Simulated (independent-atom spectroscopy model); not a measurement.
Simulated for a thin foil from relativistic binary-encounter-Bethe cross sections with tabulated yields, Coster-Kronig feeding and branching; no absorption or detector response. Only a fixed set of main lines is modelled (Kα, Kβ; from Sc Lℓ, Lη, Lα, Lβ1-4,6,15, Lγ1-3; from Gd Mα and Mβ, which are rough), and Siegbahn partners within 80 eV are merged at their weighted mean. Lines under 0.5 % are left out. Conditions: 80 keV beam, spectrum up to 40 keV.

Task: Which composition gives this spectrum?

```csv
energy (keV),relative intensity
1.204,4.5
1.245,1.7
1.379,100.0
1.419,42.7
1.490,5.8
1.773,80.2
1.834,25.3
7.387,1.8
8.391,38.5
9.525,2.5
9.672,16.8
9.819,3.1
9.960,6.8
11.208,58.3
11.285,3.1
11.646,1.4
12.494,8.7
```

In this model the signal per atom, relative to the largest, is 0.623 for the peak at 1.379, 1.00 for the peak at 1.773.

A. W₃Se
B. W₂Se₃
C. W₂Se
D. WSe₂

Result: D. Assignments: 1.204 Se Lℓ, 1.245 Se Lη, 1.379 Se Lα1,2, 1.419 Se Lβ1, 1.490 Se Lβ3,4, 1.773 W Mα1,2, 1.834 W Mβ, 7.387 W Lℓ, 8.391 W Lα1,2, 9.525 W Lβ4, 9.672 W Lβ1, 9.819 W Lβ3, 9.960 W Lβ2,15, 11.208 Se Kα1,2, 11.285 W Lγ1, 11.646 W Lγ2,3, 12.494 Se Kβ1,3. Intensity over signal per atom gives Se 100.0/0.623 ≈ 160, W 80.2/1.00 ≈ 80, in the ratio 2 : 1.
